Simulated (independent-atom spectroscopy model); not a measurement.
# Gd₂S₂O: electron backscattering and penetration

Material: Gd₂S₂O, density 6.555 g/cm³ (from a DFT-relaxed cell). Monte Carlo simulation with 6000 electron tracks, free-atom Dirac elastic cross sections and the Joy-Luo stopping power; no straggling, secondaries or channelling.

Beam tilt 45° from the normal.

```csv
beam (keV),backscatter coefficient,mean exit energy / beam energy,depth holding 99 % of tracks (nm),median deposition depth (nm),radius holding 90 % of exits (nm)
25,0.51,0.78,2000,540,1100
30,0.50,0.79,2600,740,1500
50,0.51,0.79,6200,1700,3400
```

Run: 3.4 s of CPU time on 1 thread of Intel(R) Xeon(R) Processor @ 2.60GHz (shared host), peak memory 0.87 GiB.
